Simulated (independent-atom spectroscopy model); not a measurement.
Calculated for a thin film: kinematic factor at the mean atomic weight, Rutherford cross section in the laboratory frame with L'Ecuyer screening, area = atoms × cross section. Energy loss, isotope splitting and nuclear resonances are left out, resolution is ideal, and atoms about as light as the ion give no peak. Conditions: 3 MeV ⁷Li ions, scattering angle 160°.

Q: Which composition gives this spectrum?

```
energy (keV)  relative intensity
        1265                21.4
        1823                13.9
        2330               100.0
        2385                56.6
```

In this model the signal per atom, relative to the largest, is 0.0947 for the peak at 1265, 0.245 for the peak at 1823, 0.883 for the peak at 2330, 1.00 for the peak at 2385.

A. Mn₂Ag₂SnS₂
B. Mn₂Ag₂SnS₄
C. MnAg₂SnS₄
D. MnAg₂Sn₃S₈

A: C. Assignments: 1265 S, 1823 Mn, 2330 Ag, 2385 Sn. Intensity over signal per atom gives S 21.4/0.0947 ≈ 230, Mn 13.9/0.245 ≈ 57, Ag 100.0/0.883 ≈ 110, Sn 56.6/1.00 ≈ 57, in the ratio 4 : 1 : 2 : 1.
